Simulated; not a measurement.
MoP:
```xyz
2
Lattice="3.2347 0.0000 0.0000 -1.6173 2.8013 0.0000 0.0000 0.0000 3.1823" Properties=species:S:1:pos:R:3 pbc="T T T"
Mo     0.0000     0.0000     0.0000
P      1.6173     0.9338     1.5911
```

Relaxed with r²SCAN. Special points in fractions of this cell's reciprocal vectors: Γ (0.000, 0.000, 0.000); M (0.500, 0.000, 0.000); K (0.333, 0.333, 0.000); A (0.000, 0.000, 0.500); L (0.500, 0.000, 0.500); H (0.333, 0.333, 0.500).

List the band energies nearest the Fermi level at these points for DFT-r²SCAN with spin–orbit coupling with PAW potentials.

In eV from the Fermi level; about four levels below and three above (degenerate sets whole), none deeper than 8.9 eV; points with the same levels are listed once.

| k | below | above |
|---|---|---|
| Γ | -3.52 -3.52 -0.77 -0.77 | 0.17 0.17 0.27 0.27 |
| M | -1.49 -1.49 -0.50 -0.50 | 1.77 1.77 2.48 2.48 |
| K | -1.63 -1.56 -0.23 -0.07 | 0.70 0.72 0.84 |
| A | -1.84 -1.84 -1.70 -1.70 | 1.55 1.55 2.99 2.99 |
| L | -4.76 -4.76 -1.15 -1.15 | 1.45 1.45 2.05 2.05 |
| H | -3.50 -3.48 -1.41 -1.36 | 1.70 1.71 3.41 |

Space group P-6m2. The r²SCAN relaxation kept the symmetry of its start; of distortions, only those at the zone centre were tested. No spin polarisation was allowed.

Potentials: the later of the program's two PAW sets.
